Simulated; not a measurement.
Consider the following.

BaS:
```
BaS
1.0
    0.00000     3.20412     3.20412
    3.20412     0.00000     3.20412
    3.20412     3.20412     0.00000
Ba S
1 1
Direct
  0.00000   0.00000   0.00000
  0.50000   0.50000   0.50000
```

This is the HSE06-relaxed structure.

Q: All from plane-wave PAW HSE06, unless another level is named. Estimate the band gap.

A: 3.13 eV (indirect).

Q: Next, the smallest direct gap on the standard path?

A: 3.26 eV.

Q: Give the valence-band maximum.

A: at Γ.

Space group Fm-3m (rock salt). Symmetry was held in the HSE06 relaxation. The hybrid was solved on a coarse mesh, the path and, where they were found, the r²SCAN edge points; its band edges are the extreme levels among these. Scalar-relativistic: spin–orbit coupling is off unless named, which matters more the heavier the elements.

Potentials: the later of the program's two PAW sets.
